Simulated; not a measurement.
# Is this ScB2Sb3 stable against decomposition?

Level of theory: DFT PBE, scalar-relativistic, plane waves, PAW. All cells share a 420 eV cutoff and Γ-centred k meshes spaced at most about 0.3 Å⁻¹ (about 0.25 or finer for metals, 2π included). No spin polarisation.

Energies over the elements count from the elements' standard structures at the same level, with no fitted energy shifts.

These are static total energies at zero pressure. Spin–orbit coupling, which can matter for Sb, is left out.

The competitors are the elements and 5 reference phases of this chemical system (from databases or known types, among them ScB12, ScB2), relaxed at the same level; some compounds that the Crystallography Open Database lists aren't among them, so the margin is a lower bound.

The candidate was reached from: a relaxed cell, shaken at random and relaxed again.

```xyz
6
Lattice="5.0693 0.0000 0.0000 0.0000 3.7260 0.0000 -0.0039 0.0000 6.5036" Properties=species:S:1:pos:R:3 pbc="T T T"
Sc    2.1272    0.0000    2.6857
B     4.6248    0.0000    2.0360
B     2.3645    0.0000    5.1628
Sb    4.5162    0.0000    6.2978
Sb    4.6804    1.8630    3.2859
Sb    1.9523    1.8630    0.0425
```

The lowest competing mixture at this composition:

```csv
phase,space group,source,share of atoms,ΔE_f (eV/atom)
Sb,-,element,0.5000,-0.0015
ScB2,P6/mmm (No. 191),COD,0.5000,-0.843
```

The lowest database cell of Sb (-0.0015) lies slightly below the reference, hence the non-zero entry.

Task: What are the hull's energy here, the candidate's formation energy and its margin?

Result: The hull lies at -0.422 eV/atom, the weighted sum of the last column. The candidate has 0.393 eV/atom, which is at least 0.81 eV/atom above it (0.82 eV/atom from unrounded values). The candidate matches no cell in the subsets of the Crystallography Open Database and the Materials Project at hand. A phase this far over the hull is unlikely to be made.
